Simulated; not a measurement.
A plane-wave DFT run (scalar-relativistic PAW potentials unless the input names others): input and command.

```yaml
crystal:
  lattice:
    - [-3.2584935827, 0.0, 0.0]
    - [-1.6292467913, -2.8219382207, 0.0]
    - [0.0, 0.0, 11.0861561214]
  atoms:
    - { symbol: Li, position: [0.6666666667, 0.6666666667, 0.8235849851] }
    - { symbol: Li, position: [0.6666666667, 0.6666666667, 0.3348603089] }
    - { symbol: Li, position: [0.3333333333, 0.3333333333, 0.9383652175] }
    - { symbol: Li, position: [0.3333333333, 0.3333333333, 0.4496405413] }
    - { symbol: Zr, position: [0.0, 0.0, 0.6366127632] }
    - { symbol: Zr, position: [0.0, 0.0, 0.147888087] }
    - { symbol: "N", position: [0.6666666667, 0.6666666667, 0.0391199733] }
    - { symbol: "N", position: [0.6666666667, 0.6666666667, 0.5278446495] }
    - { symbol: "N", position: [0.3333333333, 0.3333333333, 0.745380877] }
    - { symbol: "N", position: [0.3333333333, 0.3333333333, 0.2566562008] }
basis:
  ecutwfc: 420
kpoints:
  mp_grid: { grid: [9, 9, 3] }
hamiltonian:
  xc: pbesol
scf:
  occupations: { method: gaussian, width: 0.05 }
  max_iter: "yes please"
output:
  forces: true
  eigenvalues: true
  stress: true
```

```bash
dft run input.yaml --threads 2 --pin off --max-ram 5120MiB --backend cpu --events-out ev --progress --plain --runs-dir out
```

Question: Will this input run?

Answer: The program refuses it, because of a value of the wrong type (scf.max_iter: not typed → "yes please"). Without that key it is accepted.

Abridged log:
```
Error: YAML parse error: error: line 25 column 13: invalid u64
  --> <input>:25:13
   |
23 | scf:
24 |   occupations: { method: gaussian, width: 0.05 }
25 |   max_iter: "yes please"
   |             ^ invalid u64
26 | output:
27 |   forces: true
   |
```